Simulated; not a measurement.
**From a trial cell to the properties of AuCu3-type AcSb₃**

Level of theory: DFT, PBEsol, scalar-relativistic, no spin polarisation; plane waves to 600 eV with PAW datasets, 6×6×6 k-mesh, Gaussian smearing of 0.05 eV; PAW files: the program's generated set soft_2.

The structure was built from a prototype; whether the compound forms in it isn't claimed.

The first cell:

```
CELL_PARAMETERS angstrom
5.10429 0.00000 0.00000
0.00000 5.10429 0.00000
0.00000 0.00000 5.10429
ATOMIC_POSITIONS crystal
Ac 0.00000 0.00000 0.00000
Sb 0.00000 0.50000 0.50000
Sb 0.50000 0.50000 0.00000
Sb 0.50000 0.00000 0.50000
```

The first steps of the search for zero pressure:

```
run   level  k-mesh        kind  V (Å³/atom)  P (GPa)  gap on the mesh (eV)
  1  PBEsol   6×6×6  fixed cell        33.25     -6.7                 metal
  2  PBEsol   6×6×6  fixed cell        31.76     -5.2                 metal
```

At which volume does PBEsol reach zero pressure?

28.53 Å³/atom, about 14.2 % under the start.

The steps that followed:

```
run   level  k-mesh        kind  V (Å³/atom)  P (GPa)  E − E(final) (meV/atom)  gap on the mesh (eV)
  3  PBEsol   6×6×6  fixed cell        30.17     -3.0                     16.7                 metal
  4  PBEsol   6×6×6  fixed cell        28.66     -0.3                      0.1                 metal
  5  PBEsol   6×6×6  fixed cell        28.53      0.0                      0.0                 metal
```

The final structure (symmetry read at 0.01 Å). The structure is cubic, space group Pm-3m (No. 221). The conventional cell has a = 4.850 Å, b = 4.850 Å, c = 4.850 Å, α = 90.00°, β = 90.00°, γ = 90.00°. Ac (site symmetry m-3m) has 12 Sb at 3.43 Å as nearest neighbours. Sb (site symmetry 4/mmm) has 4 Ac at 3.43 Å and 8 Sb at 3.43 Å as nearest neighbours. (Neighbours are counted to 15 % beyond the shortest distance.)

```json
{"atom": "Ac", "site": "1a", "symmetry": "m-3m", "x": "0.0000", "y": "0.0000", "z": "0.0000"}
{"atom": "Sb", "site": "3c", "symmetry": "4/mm.m", "x": "0.0000", "y": "0.5000", "z": "0.5000"}
```

At the final geometry the gap, band path included, is zero (metallic). The equation of state gives B0 = 63 GPa and B0′ = 5.0. Against the elements' standard states, run alike and uncorrected, the formation energy is -0.62 eV/atom. The runs in the table took roughly 1.9 core-minutes.

These numbers lack spin–orbit coupling.
